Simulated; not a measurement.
The relaxed structure here is a generated cell of TaN: the first start was made by a random draw of sites in a space group, and the end was not matched to a known phase here, so it may be hypothetical. Known forms of TaN include space group No. 225.

The end point of a relaxation of TaN. Space group I4/mmm (No. 139). Level of theory: PBE (plane waves to 420 eV, PAW, scalar-relativistic).

```cif
data_N3Ta3
_chemical_formula_sum 'N3 Ta3'
_space_group_name_H-M_alt 'P 1'
_space_group_IT_number 1
_cell_length_a 5.13803
_cell_length_b 5.13803
_cell_length_c 5.13803
_cell_angle_alpha 121.927
_cell_angle_beta 121.927
_cell_angle_gamma 86.694
loop_
_space_group_symop_operation_xyz
  'x, y, z'
loop_
_atom_site_label
_atom_site_type_symbol
_atom_site_fract_x
_atom_site_fract_y
_atom_site_fract_z
_atom_site_occupancy
N1 N 0.26291 0.26291 0.00000 1
N2 N 0.73709 0.73709 0.00000 1
N3 N 0.50000 0.50000 0.00000 1
Ta1 Ta 0.50000 0.00000 0.50000 1
Ta2 Ta 0.00000 0.50000 0.50000 1
Ta3 Ta 0.00000 0.00000 0.00000 1
```

For TaN, the volume per atom is 15.49 Å³. The band gap is no gap (metallic), the density of states at the Fermi level is about 0.91 states/eV/atom (0.05 eV Fermi–Dirac broadening, 13×13×13 k-mesh) and the shortest distances is N–N 1.77 Å; N–Ta 1.96 Å; Ta–Ta 2.49 Å. The k-mesh is 13×13×13.

The calculation was run without spin polarisation, so magnetic order was not tested.

The run could not lose the symmetry of its start, so the end can be a saddle point.
